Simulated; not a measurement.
A plane-wave DFT run (scalar-relativistic PAW potentials unless the input names others): input and command.

```yaml
crystal:
  lattice:
    - [0.0, 3.3220127396, 3.3220127396]
    - [3.3220127396, 0.0, 3.3220127396]
    - [3.3220127396, 3.3220127396, 0.0]
  atoms:
    - { symbol: Zr, position: [0.0, 0.0, 0.0] }
    - { symbol: Zn, position: [0.75, 0.75, 0.75] }
    - { symbol: Ni, position: [0.3759566893, 0.872129932, 0.3759566893] }
    - { symbol: Ni, position: [0.3759566893, 0.3759566893, 0.872129932] }
    - { symbol: Ni, position: [0.3759566893, 0.3759566893, 0.3759566893] }
    - { symbol: Ni, position: [0.872129932, 0.3759566893, 0.3759566893] }
basis:
  ecutwfc: 500
kpoints:
  mp_grid: { grid: [10, 10, 10] }
hamiltonian:
  xc: r2scan
scf:
  occupations: { method: tetrahedron_uncorrected }
output:
  forces: true
  eigenvalues: true
  stress: true
relax:
  adjacent_minimum: "off"
  f_tol: 0.01
  max_steps: 30
```

```bash
dft run input.yaml --threads 1 --pin off --max-ram 2560MiB --backend cpu --events-out ev --progress --plain --runs-dir out
```

Abridged log:
```
Warning: relax: with tetrahedron occupations the Hellmann–Feynman forces and the energy need not agree along the walk (scf.occupations.method in the input reference, under Limitations); prefer a smearing scheme for the relaxation and re-run the relaxed geometry with tetrahedron occupations for the final energies/DOS
Warning: output.stress: scf.convergence.dr2_threshold = 1e-7 eV (the SCF's general default) is looser than the 6e-10 eV advised for a printed stress (1e-10 eV for each atom of the cell: 6). ...
Basis set: ecut = 500 eV, 1837 PW (Γ), exchange–correlation on 144×144×144 points (64 copies of the dense FFT grid, shifted against one another)
Bands: 58, of which v1, the nominal top of the filled ones, is band 48 counted from 1 (47 counted from 0)
Symmetry: 24 space group operations
k-points: 47 of 1000 (time reversal used)
SCF iter   1: F=—  HF=-30904.081809 eV  |F-HF|=—  |Δ(HF+E_count)|=         —  Δρ=4.30e-2  dr2=1.29e0  dr2_τ=2.01e-1  ethr=1.77e-3  ⟨swp⟩=5.9  Hψ=9768  notcnv=0  defer=10
SCF iter   2: F=—  HF=-30904.299368 eV  |F-HF|=—  |Δ(HF+E_count)|=   2.18e-1  Δρ=3.65e-2  dr2=5.54e-1  dr2_τ=2.32e-2  ethr=1.34e-3  ⟨swp⟩=3.1  Hψ=4750  notcnv=0  defer=136
SCF iter   3: F=—  HF=-30904.226958 eV  |F-HF|=—  |Δ(HF+E_count)|=   7.24e-2  Δρ=1.32e-2  dr2=1.41e-1  dr2_τ=2.72e-4  ethr=5.77e-4  ⟨swp⟩=3.0  Hψ=4212  notcnv=0  defer=136
SCF iter   4: F=—  HF=-30904.211248 eV  |F-HF|=—  |Δ(HF+E_count)|=   1.57e-2  Δρ=2.67e-3  dr2=3.12e-3  dr2_τ=1.50e-4  ethr=1.47e-4  ⟨swp⟩=2.0  Hψ=4365  notcnv=0  defer=136
SCF iter   5: F=—  HF=-30904.211185 eV  |F-HF|=—  |Δ(HF+E_count)|=   6.25e-5  Δρ=2.80e-3  dr2=2.54e-3  dr2_τ=5.82e-5  ethr=3.25e-6  ⟨swp⟩=3.0  Hψ=5029  notcnv=0  defer=136
SCF iter   6: F=—  HF=-30904.212228 eV  |F-HF|=—  |Δ(HF+E_count)|=   1.04e-3  Δρ=2.48e-3  dr2=3.74e-3  dr2_τ=7.98e-6  ethr=2.64e-6  ⟨swp⟩=3.4  Hψ=4819  notcnv=0  defer=136
SCF iter   7: F=—  HF=-30904.212054 eV  |F-HF|=—  |Δ(HF+E_count)|=   1.74e-4  Δρ=1.39e-3  dr2=1.19e-3  dr2_τ=6.19e-6  ethr=2.64e-6  ⟨swp⟩=2.0  Hψ=2911  notcnv=0  defer=136
SCF iter   8: F=—  HF=-30904.211989 eV  |F-HF|=—  |Δ(HF+E_count)|=   6.44e-5  Δρ=3.25e-4  dr2=6.49e-5  dr2_τ=4.49e-7  ethr=1.24e-6  ⟨swp⟩=2.0  Hψ=2911  notcnv=0  defer=136
SCF iter   9: F=-30904.211985 eV  HF=-30904.211986 eV  |F-HF|=8.72e-7  |Δ(HF+E_count)|=   3.46e-6  Δρ=4.44e-5  dr2=1.46e-6  dr2_τ=2.48e-8  ethr=2.60e-9  ⟨swp⟩=4.4  Hψ=13476  notcnv=0
SCF 1 converged in 9 iterations: F = -30904.211985 eV  dr2 = 1.46e-6
relax step   1: F+E_penalty+E_count = -30904.21198516 eV  Δ(F+E_penalty+E_count) = +0.000e0 eV  max|allowed force component| = 4.343e-3 eV/Å  Δτ_max = 0.0000 Å  (9 SCF iters, dr2 threshold 2.50e-6 eV, accepted)
Initial density: handed on by an earlier stage of this run
Initial wavefunctions: those handed on with the density
SCF iter   1: F=—  HF=-30904.211986 eV  |F-HF|=—  |Δ(HF+E_count)|=         —  Δρ=4.44e-5  dr2=1.46e-6  dr2_τ=2.48e-8  ethr=1.52e-9  ⟨swp⟩=1.1  Hψ=6702  notcnv=0  defer=136
SCF iter   2: F=—  HF=-30904.211986 eV  |F-HF|=—  |Δ(HF+E_count)|=   6.51e-8  Δρ=3.62e-5  dr2=4.75e-7  dr2_τ=1.84e-8  ethr=1.52e-9  ⟨swp⟩=3.0  Hψ=4172  notcnv=0  defer=136
SCF iter   3: F=—  HF=-30904.211986 eV  |F-HF|=—  |Δ(HF+E_count)|=   2.62e-8  Δρ=2.38e-5  dr2=4.59e-7  dr2_τ=3.40e-9  ethr=4.95e-10  ⟨swp⟩=3.0  Hψ=4218  notcnv=0  defer=136
SCF iter   4: F=-30904.211986 eV  HF=-30904.211986 eV  |F-HF|=1.54e-8  |Δ(HF+E_count)|=   1.43e-8  Δρ=7.95e-6  dr2=4.78e-8  dr2_τ=5.94e-10  ethr=1.04e-10  ⟨swp⟩=3.7  Hψ=10932  notcnv=0
SCF 2 converged in 4 iterations: F = -30904.211986 eV  dr2 = 4.78e-8
relax step   2: F+E_penalty+E_count = -30904.21198605 eV  Δ(F+E_penalty+E_count) = -8.818e-7 eV  max|allowed force component| = 4.360e-3 eV/Å  Δτ_max = 0.0000 Å  (4 SCF iters, accepted)
SCF iter   1: F=—  HF=-30904.211986 eV  |F-HF|=—  |Δ(HF+E_count)|=         —  Δρ=7.95e-6  dr2=4.78e-8  dr2_τ=5.94e-10  ethr=4.96e-11  ⟨swp⟩=2.0  Hψ=8217  notcnv=0  defer=136
SCF iter   2: F=-30904.211986 eV  HF=-30904.211986 eV  |F-HF|=1.67e-10  |Δ(HF+E_count)|=  8.08e-10  Δρ=5.33e-6  dr2=1.55e-8  dr2_τ=4.14e-10  ethr=4.96e-11  ⟨swp⟩=7.8  Hψ=11060  notcnv=0
SCF 3 converged in 2 iterations: F = -30904.211986 eV  dr2 = 1.55e-8
SCF converged after 2 iterations
Free energy (F): -30904.211986 eV
Harris-Foulkes:  -30904.211986 eV  (|F-HF|=1.67e-10)
Internal energy: -30904.211771 eV  (E = F + TS)
E sigma→0 (E₀):  -30904.211986 eV
Entropy (-TS):   -0.000216 eV (-0.036 meV/atom)
Fermi energy:    17.781405 eV
--- Forces (eV/Å), atoms counted from 1 ---
  atom   1  Zr     0.00000000     0.00000000     0.00000000
  atom   2  Zn     0.00000000     0.00000000     0.00000000
  atom   3  Ni     0.00436153    -0.00436153     0.00436153
  atom   4  Ni     0.00436153     0.00436153    -0.00436153
  atom   5  Ni    -0.00436153    -0.00436153    -0.00436153
  atom   6  Ni    -0.00436153     0.00436153     0.00436153
--- Stress (GPa, compression-positive) ---
        6.046390       0.000000       0.000000
        0.000000       6.046390       0.000000
        0.000000       0.000000       6.046390
  P = ⅓ Tr σ = 6.0464 GPa (60.464 kbar)
--- Relaxed structure (2 steps of the walk, 2 accepted, 0 SCFs on fresh bases) ---
  F+E_penalty+E_count = -30904.21198605 eV   max|allowed force component| = 4.360e-3 eV/Å
  atoms:
    - { symbol: Zr, position: [0.0, 0.0, 0.0] }
    - { symbol: Zn, position: [0.75, 0.75, 0.75] }
    - { symbol: Ni, position: [0.37595668, 0.87212993, 0.37595668] }
    - { symbol: Ni, position: [0.37595668, 0.37595668, 0.87212993] }
    - { symbol: Ni, position: [0.37595668, 0.37595668, 0.37595668] }
    - { symbol: Ni, position: [0.87212993, 0.37595668, 0.37595668] }
```

Apart from outputs and empty bands, the input differs from a reference run on usual settings in scf.occupations.width: 0.1 → not typed; scf.occupations.method: "gaussian" → "tetrahedron_uncorrected". The reference, at the same start, ended its own course with pressure 6.06 GPa, largest force 0.005 eV/Å, no gap on the mesh. This run converged in 15 SCF iterations over all its steps (reference: 15) with an energy at zero smearing 2.00 meV/atom above the reference's, pressure 6.05 GPa, largest force 0.008 eV/Å, no gap on the mesh.

It took 54 s on 1 thread of Intel(R) Xeon(R) Platinum 8488C (Sapphire Rapids), on a shared host, peak memory 0.7 GiB.